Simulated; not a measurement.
## Screening candidate structures of YbF2

The calculation used an electronic-structure code, DFT PBE, scalar-relativistic, plane waves, PAW. The screen uses 420 eV, coarse Γ-centred meshes (up to 0.6 Å⁻¹ on the start cell), Gaussian smearing of 0.15 eV, tolerances of 0.08 eV/Å and 0.8 GPa and 16 steps at most, with the symmetry of each start kept. Magnetic atoms start with parallel moments. Energies are free energies per atom, good to about 0.1 eV/atom between metallic cells, end volumes are rough, and groups of ends are read at 0.1 Å.

The candidates are structure types from databases with the species swapped and random cells on Wyckoff sites, with guessed sizes. Not shown: 3 further candidates, unfinished, in doubt or set aside.

| # | made from | sites | V start (Å³/atom) |
| --- | --- | --- | --- |
| 1 | ErFe2 cell (Fd-3m) | Yb 8b; F 16c | 15.8 |
| 2 | random sites (P4/mmm) | Yb 2e; F 2h, 2g | 18.8 |
| 3 | random sites (I4_1md) | Yb 4a; F 8b | 15.8 |
| 4 | random sites (C2/m) | Yb 2a; F 2d, 2c | 16.9 |
| 5 | Cu2Se cell (F-43m) | Yb 4a; F 4d, 4b | 14.4 |
| 6 | random sites (P6/mmm) | Yb 2c; F 4h | 17.8 |
| 7 | random sites (P6/mmm) | Yb 1b; F 2e | 16.4 |
| 8 | CdI2 cell (P6_3mc) | Yb 2b; F 2a, 2b | 15.7 |
| 9 | random sites (P4/mmm) | Yb 1d; F 2h | 17.4 |
| 10 | CdF2 cell (Fm-3m) | Yb 4a; F 8c | 12.9 |
| 11 | NdS2 cell (P4/nmm) | Yb 2c; F 2a, 2c | 13.3 |
| 12 | random sites (I4_1/amd) | Yb 4b; F 8c | 15.0 |
| 13 | random sites (Immm) | Yb 2d; F 4j | 18.5 |
| 14 | random sites (P-1) | Yb 1b; F 1h, 1d | 16.2 |
| 15 | Nd2Tm cell (R-3m) | Yb 3a; F 6c | 19.4 |
| 16 | LuCd2 cell (P-3m1) | Yb 1a; F 2d | 15.6 |
| 17 | random sites (F-43m) | Yb 4d; F 4b, 4c | 16.0 |
| 18 | random sites (P-6m2) | Yb 2i; F 1a, 1c, 1b, 1f | 16.4 |

**Question.** Rank the ends, and say which starts fall together.

**Answer.** The lowest end has space group Fm-3m (No. 225) and 14.9 Å³/atom; only candidate 10 reaches it. The lowest start before relaxing, candidate 10, is that one. 2 other ends lie within 0.1 eV/atom of it, so the top isn't resolved yet.

| # | E start (eV/atom) | E end (eV/atom) | end group | V end (Å³/atom) | finished | same end as |
| --- | --- | --- | --- | --- | --- | --- |
| 10 | 0.09 | 0.00 | Fm-3m | 14.9 | yes | - |
| 8 | 0.46 | 0.07 | P6_3mc | 15.4 | stopped early | - |
| 11 | 0.32 | 0.07 | P4/nmm | 14.1 | yes | - |
| 15 | 2.72 | 0.13 | R-3m | 14.4 | stopped early | - |
| 3 | 1.04 | 0.14 | I4_1md | 16.6 | yes | - |
| 16 | 0.87 | 0.16 | P-3m1 | 16.4 | stopped early | - |
| 14 | 0.29 | 0.21 | C2/m | 15.0 | yes | - |
| 13 | 1.33 | 0.34 | I4/mmm | 13.0 | yes | - |
| 4 | 1.81 | 0.38 | Fmmm | 18.6 | stopped early | - |
| 5 | 0.40 | 0.40 | F-43m | 14.2 | yes | - |
| 17 | 0.45 | 0.40 | F-43m | 14.2 | yes | 5 |
| 2 | 3.38 | 0.44 | P4/mmm | 19.6 | yes | - |
| 18 | 1.17 | 0.89 | P-6m2 | 17.0 | yes | - |
| 12 | 1.59 | 1.29 | I4_1/amd | 14.8 | stopped early | - |
| 7 | 3.72 | 1.48 | P6/mmm | 36.3 | stopped early | - |
| 6 | 5.29 | 1.50 | P6/mmm | 47.6 | stopped early | - |
| 9 | 6.12 | 1.52 | P4/mmm | 35.9 | stopped early | - |
| 1 | 1.64 | 1.55 | Fd-3m | 13.1 | yes | - |

Energies count from the lowest end; groups are read at 0.1 Å. Cells stopped early, at the step cap or the time limit, are upper bounds. Ends are matched loosely, so a merged end can be a slightly distorted copy, and ends listed apart can be strained forms of one structure.

The 4f shell of Yb is treated without a Hubbard U. The runs shown took about 32 CPU minutes on Arm Neoverse V1, a shared host. Some structure types and database cells were kept out of the candidates from the start, so a known form may be missing.
